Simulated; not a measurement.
Relaxation of ZrZnSi

Level of theory: DFT PBE, scalar-relativistic, plane waves, PAW. Run with 420 eV cutoff, 12×12×10 k-mesh, Gaussian smearing of 0.10 eV, no spin polarisation.

What was changed in YZnSi: Y → Zr on all its sites, cell and atoms relaxed.

Input:

```yaml
crystal:
  lattice:
    - [4.0089750354, 0.0, 0.0]
    - [-2.0044875177, 3.4718742238, 0.0]
    - [0.0, 0.0, 3.9538818792]
  atoms:
    - { symbol: Zr, position: [0.0, 0.0, 0.0] }
    - { symbol: Zn, position: [0.3333333333, 0.6666666667, 0.5] }
    - { symbol: Si, position: [0.6666666667, 0.3333333333, 0.5] }
basis:
  ecutwfc: 420
kpoints:
  mp_grid: { grid: [12, 12, 10] }
hamiltonian:
  xc: pbe
scf:
  occupations: { method: gaussian, width: 0.1 }
output:
  forces: true
  stress: true
  eigenvalues: true
relax:
  adjacent_minimum: "off"
  f_tol: 0.01
  max_steps: 60
  cell: { stress_tol: 0.1 }
```

F is the free energy. Steps run on the plane waves of an earlier cell, but the last one, and at times one on the way, on a freshly chosen basis, so a repeated geometry can differ a little in energy.

Steps:

```tsv
step	F − F(1) (eV)	largest force component (eV/Å)	V (Å³/atom)	P (GPa)
1	0.0000	0.000	18.344	-7.56
2	-0.1724	0.000	17.223	-2.12
3	-0.2029	0.000	16.659	1.01
4	-0.2042	0.000	16.806	-0.04
5	-0.2032	0.000	16.806	-0.05
6	-0.2032	0.000	16.797	0.00
7	-0.2032	0.000	16.797	0.00
```

Relaxed structure:

```yaml
crystal:
  lattice:
    - [4.00492, 0.00000, 0.00000]
    - [-2.00246, 3.46836, 0.00000]
    - [0.00000, 0.00000, 3.62783]
  atoms:
    - { symbol: Zr, position: [0.00000, 0.00000, 0.00000] }
    - { symbol: Zn, position: [0.33333, 0.66667, 0.50000] }
    - { symbol: Si, position: [0.66667, 0.33333, 0.50000] }
```

Symmetry: P-6m2, No. 187, hexagonal system. Conventional cell: a = 4.005 Å, b = 4.005 Å, c = 3.628 Å, α = 90.00°, β = 90.00°, γ = 120.00°. Zr (site symmetry -6m2) has 6 Zn at 2.94 Å and 6 Si at 2.94 Å as nearest neighbours. Around Zn (site symmetry -6m2) lie 3 Si at 2.31 Å. Around Si (site symmetry -6m2) lie 3 Zn at 2.31 Å.

The run converged. The run took about 50 core-seconds.